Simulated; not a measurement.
Input file for the program:

Input:
```yaml
crystal:
  lattice:
    - [3.8696235221, 0.0, 0.0]
    - [-1.9348117611, 3.3511922732, 0.0]
    - [0.0, 0.0, 46.0]
  periodic: [true, true, false]
  atoms:
    - { symbol: As, position: [0.3333333333, 0.6666666667, 0.3904743749] }
    - { symbol: Ge, position: [0.6666666667, 0.3333333333, 0.4145651795] }
    - { symbol: As, position: [0.6666666667, 0.3333333333, 0.4661802914] }
    - { symbol: Sc, position: [0.0, 0.0, 0.5] }
    - { symbol: As, position: [0.3333333333, 0.6666666667, 0.5338197086] }
    - { symbol: Ge, position: [0.3333333333, 0.6666666667, 0.5854348205] }
    - { symbol: As, position: [0.6666666667, 0.3333333333, 0.6095256251] }
kpoints:
  mp_grid: { grid: [18, 18, 1] }
hamiltonian:
  xc: r2scan
  dispersion: d4
  pseudopotentials: { kind: paw }
scf:
  occupations: { method: gaussian, width: 0.05 }
relax:
  f_tol: 0.005
  max_steps: 150
output:
  eigenvalues: true
  stress: true
  write_potential: true
  volumetric_format: []
```

Output (shortened):

```
WARN output.stress: scf.convergence.dr2_threshold = 2.5e-8 eV (the default of a walk held to its f_tol) is looser than the 7e-10 eV advised for a printed …
Pseudopotential: As, paw, valence charge 15
Pseudopotential: Ge, paw, valence charge 14
Pseudopotential: Sc, paw, valence charge 11
Functional definition: r2SCAN
Crystal: 7 atoms, lattice volume = 596.521 Å³
Basis set: ecut = 500 eV, 15029 PW (Γ), exchange–correlation on 120×120×1440 points (64 copies of the dense FFT grid, shifted against one another)
Bands: 60, of which v1, the nominal top of the filled ones, is band 50 counted from 1 (49 counted from 0)
Symmetry: 12 space group operations
Space group: P-3m1 (ITA 164), of the structure as read, at distance tolerance 8.4e-5 Å
k-points: 37 of 324
SCF 1 converged in 8 iterations: F = -30207.583411 eV  dr2 = 9.38e-8
relax step   1: F+E_penalty+E_count = -30207.58341065 eV  Δ(F+E_penalty+E_count) = +0.000e0 eV  max|allowed force component| = 2.661e-1 eV/Å  Δτ_max = 0.0000 Å  (8 SCF iters, dr2 threshold 6.25e-7 eV, accepted)
Crystal: 7 atoms, lattice volume = 596.521 Å³
SCF 2 converged in 7 iterations: F = -30207.566718 eV  dr2 = 1.08e-6
relax step   2: F+E_penalty+E_count = -30207.56671774 eV  Δ(F+E_penalty+E_count) = +1.669e-2 eV  max|allowed force component| = 3.746e-1 eV/Å  Δτ_max = 0.1250 Å  (7 SCF iters, dr2 threshold 4.43e-6 eV, rejected (line search))
Crystal: 7 atoms, lattice volume = 596.521 Å³
SCF 3 converged in 8 iterations: F = -30207.595777 eV  dr2 = 5.17e-8
relax step   3: F+E_penalty+E_count = -30207.59577722 eV  Δ(F+E_penalty+E_count) = -1.237e-2 eV  max|allowed force component| = 2.034e-2 eV/Å  Δτ_max = 0.0536 Å  (8 SCF iters, dr2 threshold 1.00e-7 eV, accepted)
Crystal: 7 atoms, lattice volume = 596.521 Å³
SCF 4 converged in 7 iterations: F = -30207.595775 eV  dr2 = 2.60e-9
relax step   4: F+E_penalty+E_count = -30207.59577543 eV  Δ(F+E_penalty+E_count) = +1.791e-6 eV  max|allowed force component| = 2.814e-2 eV/Å  Δτ_max = 0.0074 Å  (7 SCF iters, rejected (line search))
Crystal: 7 atoms, lattice volume = 596.521 Å³
SCF 5 converged in 5 iterations: F = -30207.595879 eV  dr2 = 2.03e-8
relax step   5: F+E_penalty+E_count = -30207.59587877 eV  Δ(F+E_penalty+E_count) = -1.016e-4 eV  max|allowed force component| = 3.582e-3 eV/Å  Δτ_max = 0.0036 Å  (5 SCF iters, accepted)
Crystal: 7 atoms, lattice volume = 596.521 Å³
SCF 6 converged in 2 iterations: F = -30207.595879 eV  dr2 = 1.72e-8
WARN: The output density's exchange-correlation potential varies sharply where the density is thin …
SCF converged after 2 iterations
Stability not checked: this state was not tested for a lower state beside it, because too few of the mixer's solves of this state at the end of the SCF gave a …
Free energy (F): -30207.595879 eV
Harris-Foulkes:  -30207.595879 eV  (|F-HF|=1.47e-8)
Internal energy: -30207.593419 eV  (E = F + TS)
E sigma→0 (E₀):  -30207.594649 eV
Entropy (-TS):   -0.002460 eV (-0.351 meV/atom)
Fermi energy:    -5.499161 eV
--- Per-component energies (eV) ---
  E_band       = -2898.541455
  E_kinetic    = 893.275683
  E_local      = -518451.384369  (includes V_loc(G=0)·N_el)
  E_nonlocal   = -1760.028075
  E_hartree    = 258444.889708
  E_xc         = -534.574154
  E_vxc        = -614.357100  (∫ρ·V_xc dr)
  E_paw        = -12422.157735  (= ΣΔE_a)
  E_vpaw       = 109.152810  (= ΣTr[D̂ρ^β])
  E_aug_tail   = 0.000012  (compensation charges beyond the density's cutoff)
  E_vtau       = 34.959508  (kinetic-family band-sum trace: ∫τ·v_τ [+ j·A + Jᵃ·Aᵃ] dr)
  E_ewald      = 243631.340394
  E_disp       = -0.715228  (pairwise vdW)
  E_core_change = -8.239654  (= ΣΔE_core)
  E_smearing   = -0.002460  (= −TS)
  E_closure    = 0.000000  (closes the sum)
  Σ components = -30207.595879   (vs F -30207.595879, Δ=0.00e0)
--- Forces (eV/Å), atoms counted from 1 ---
  atom   1  As     0.00000000     0.00000000    -0.00263163
  atom   2  Ge     0.00000000     0.00000000    -0.00351489
  atom   3  As     0.00000000     0.00000000    -0.00043423
  atom   4  Sc     0.00000000     0.00000000     0.00000000
  atom   5  As     0.00000000     0.00000000     0.00043423
  atom   6  Ge     0.00000000     0.00000000     0.00351489
  atom   7  As     0.00000000     0.00000000     0.00263163
  max |Σ_I F_I| component: 8.60e-18 eV/Å
--- 2D stress c σ (N/m, compression-positive) ---
       -3.253141       0.000000       0.000000
        0.000000      -3.253141       0.000000
        0.000000       0.000000       0.000000
  P = ½ c Tr σ = -3.2531 N/m
--- Band table (eV; the first three rows and the last of 37) ---
  k-point 0: bands = ["-56.4933", "-41.3747", "-41.3747", "-41.3747", "-41.3747", "-41.3077", "-41.3077", "-41.3077", "-41.3077", "-41.2842", "-41.2842", "-40.7650", "-40.7648", "-40.7415", "-40.7415", "-40.7415", "-40.7415", "-40.6912", "-40.6912", …
  k-point 1: bands = ["-56.4932", "-41.3747", "-41.3747", "-41.3746", "-41.3746", "-41.3078", "-41.3078", "-41.3077", "-41.3077", "-41.2842", "-41.2842", "-40.7650", "-40.7648", "-40.7418", "-40.7418", "-40.7412", "-40.7412", "-40.6912", "-40.6911", …
  k-point 2: bands = ["-56.4927", "-41.3747", "-41.3747", "-41.3744", "-41.3744", "-41.3078", "-41.3078", "-41.3078", "-41.3078", "-41.2840", "-41.2840", "-40.7648", "-40.7647", "-40.7422", "-40.7421", "-40.7410", "-40.7410", "-40.6911", "-40.6909", …
  k-point 36: bands = ["-56.4877", "-41.3734", "-41.3734", "-41.3730", "-41.3730", "-41.3083", "-41.3083", "-41.3082", "-41.3082", "-41.2827", "-41.2827", "-40.7636", "-40.7636", "-40.7424", "-40.7424", "-40.7414", "-40.7414", "-40.6898", "-40.6891", …
  ° read free of the cell's end (the report's vacuum.weakly_bound_levels)
--- Relaxed structure (5 steps of the walk, 3 accepted, 0 SCFs on fresh bases) ---
  F+E_penalty+E_count = -30207.59587877 eV   max|allowed force component| = 3.582e-3 eV/Å
  cell:  # Å, volume = 596.5212 Å³
    - [3.869623522088214, 2.8867455396933232e-11, 0.0]
    - [-1.9348117610691071, 3.3511922731957733, 0.0]
    - [0.0, 0.0, 46.0]
  atoms:
    - { symbol: As, position: [0.3333333333333333, 0.6666666666666666, 0.3915650916739776] }
    - { symbol: Ge, position: [0.6666666666666667, 0.3333333333333333, 0.4152024588398653] }
    - { symbol: As, position: [0.6666666666666667, 0.3333333333333333, 0.46694624636267973] }
    - { symbol: Sc, position: [0.0, 0.0, 0.5000000000000001] }
    - { symbol: As, position: [0.3333333333333333, 0.6666666666666666, 0.5330537536373204] }
    - { symbol: Ge, position: [0.3333333333333333, 0.6666666666666666, 0.5847975411601347] }
    - { symbol: As, position: [0.6666666666666667, 0.3333333333333333, 0.6084349083260224] }
```

Cost: around 17 core-minutes (rough) on shared cores.

This run is a variant of the relaxed cell: strain +2 % along x, +2 % along y, atoms relaxed.

The layer was typed in or built on a layer type; whether it exists free-standing was not checked. The strained cell keeps its size and symmetry.

Potentials: the later of the program's two PAW sets.

The program is a plane-wave DFT code.
